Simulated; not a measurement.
The cell below belongs to a search over invented structures; it isn't taken from experiment.

Input and command of a plane-wave DFT calculation:

```yaml
crystal:
  lattice:
    - [7.82645449, 0.0, 0.0]
    - [-3.91322724, 6.77790841, 0.0]
    - [0.0, 0.0, 6.25719973]
  atoms:
    - { symbol: Nd, position: [0.33333333, 0.66666667, 0.53117345] }
    - { symbol: Nd, position: [0.66666667, 0.33333333, 0.03117345] }
    - { symbol: Nd, position: [0.66666667, 0.33333333, 0.46882655] }
    - { symbol: Nd, position: [0.33333333, 0.66666667, 0.96882655] }
    - { symbol: Se, position: [0.5, 0.0, 0.0] }
    - { symbol: Se, position: [0.0, 0.5, 0.0] }
    - { symbol: Se, position: [0.5, 0.5, 0.0] }
    - { symbol: Se, position: [0.5, 0.0, 0.5] }
    - { symbol: Se, position: [0.0, 0.5, 0.5] }
    - { symbol: Se, position: [0.5, 0.5, 0.5] }
basis:
  ecutwfc: 660
kpoints:
  mp_grid: { grid: [2, 2, 2] }
hamiltonian:
  xc: pbe
  pseudopotentials:
    kind: paw
    paw: { Nd: "pseudopotentials/pbe/nc/lanthanide_3plus/Nd.nc.paw" }
scf:
  occupations: { method: gaussian, width: 0.15 }
  lower_state_search: "off"
output:
  forces: true
  stress: true
  eigenvalues: true
relax:
  adjacent_minimum: "off"
  f_tol: 0.08
  max_steps: 16
  cell: { stress_tol: 0.8 }
```

```bash
dft run input.yaml --threads 1 --pin off --max-ram 2816MiB --backend cpu --events-out ev --progress --plain --runs-dir out
```

Processor: Arm Neoverse V2, 1 thread, on a host shared with other jobs.

Question: Estimate time, memory and problem size.

Answer: About 2.3 min, peak memory 1.1 GiB. It solves 84 bands at 4 k points (after reduction by symmetry) with about 20049 plane waves (on the last cell), in 56 SCF iterations over 8 ionic steps.

With its 4f electrons in the core of a norm-conserving potential, the lanthanide is trivalent by construction, without f bands, f moments or other valences.
